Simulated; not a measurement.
TeO2:
```yaml
crystal:
  lattice:
    - [4.84474, 0.00000, 0.00000]
    - [0.00000, 4.84474, 0.00000]
    - [0.00000, 0.00000, 7.70328]
  atoms:
    - { symbol: Te, position: [0.97008, 0.97008, 0.50000] }
    - { symbol: Te, position: [0.52992, 0.47008, 0.75000] }
    - { symbol: Te, position: [0.02992, 0.02992, 0.00000] }
    - { symbol: Te, position: [0.47008, 0.52992, 0.25000] }
    - { symbol: O, position: [0.73800, 0.86113, 0.31598] }
    - { symbol: O, position: [0.63887, 0.23800, 0.56598] }
    - { symbol: O, position: [0.26200, 0.13887, 0.81598] }
    - { symbol: O, position: [0.36113, 0.76200, 0.06598] }
    - { symbol: O, position: [0.23800, 0.63887, 0.43402] }
    - { symbol: O, position: [0.13887, 0.26200, 0.18402] }
    - { symbol: O, position: [0.76200, 0.36113, 0.93402] }
    - { symbol: O, position: [0.86113, 0.73800, 0.68402] }
```

Relaxed with r²SCAN. Special points in fractions of this cell's reciprocal vectors: Γ (0.000, 0.000, 0.000); X (0.000, 0.500, 0.000); M (0.500, 0.500, 0.000); Z (0.000, 0.000, 0.500); R (0.000, 0.500, 0.500); A (0.500, 0.500, 0.500).

Task: List the band energies nearest the valence-band maximum at these points for DFT-r²SCAN with PAW potentials.

Result: In eV from the valence-band maximum; about four levels below and three above (degenerate sets whole), none deeper than 8.9 eV; points with the same levels are listed once.

```tsv
k	below	above
Γ	-0.99 -0.99 -0.90 -0.24	3.64 4.82 4.91 4.91
X	-0.87 -0.87 -0.14 -0.14	3.82 3.82 4.88 4.88
M	-1.14 -1.14 -0.40 -0.40	4.03 4.03 4.97 4.97
Z	-0.81 -0.81 -0.42 -0.42	4.33 4.33 5.10 5.10
R	-0.62 -0.62 -0.43 -0.43	4.19 4.19 4.20 4.20
A	-0.77 -0.77 -0.77 -0.77	4.56 4.56 4.56 4.56
```

Space group P4_12_12. The workflow started from a Materials Project entry (that database holds measured and hypothetical structures alike); the Crystallography Open Database files this formula in space group No. 92, but the cells were not matched. Whether it is the stable phase at ambient conditions was not checked. The r²SCAN relaxation kept the symmetry of its start; its stability against distortions is not shown here. Scalar-relativistic: spin–orbit coupling is off unless named, which matters more the heavier the elements.

Potentials: the later of the program's two PAW sets.
